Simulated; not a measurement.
La$_{2}$CuO$_{4}$ in space group I4/mmm (No. 139; La on 4e, Cu on 2a, O on 4c, O on 4d), the unnamed program at the PBE level (PAW), all energies at zero smearing, with the estimated change up to a 700 eV cutoff added, with one set of potentials and settings (totals compare only within such a set). Cell of 7 atoms (2 La, 1 Cu, 4 O): -21403.555 eV.

```csv
element,reference phase,E (eV/atom)
La,"P6_3/mmc, 4 atoms in the cell",-6250.0953
Cu,"Fm-3m, 1 atoms in the cell",-6625.1757
O,"C2/m, 4 atoms in the cell, spin-polarised",-565.0000
```

Formation energy per atom, worked out: (-21403.555 − 2×(-6250.0953) − 1×(-6625.1757) − 4×(-565.0000))/7 = -2.598 eV/atom (-251 kJ per mol of atoms), at 0 K, without zero-point energy or fitted corrections.

The first step of the workflow began from a Materials Project structure, measured or hypothetical; the Crystallography Open Database copy checked does not list it. COD files the formula under space group No. 64, 69. Whether it is the stable phase at ambient conditions was not checked. The PBE relaxation kept the symmetry of its start; its stability against distortions is not shown here. The run is not spin-polarised. No Hubbard U is applied. The references are the lowest solids computed at this level, not always the standard phases (solids in place of the gases). Scalar-relativistic: spin–orbit coupling is off unless named, which matters more the heavier the elements.

Potentials: the later of the program's two PAW sets.
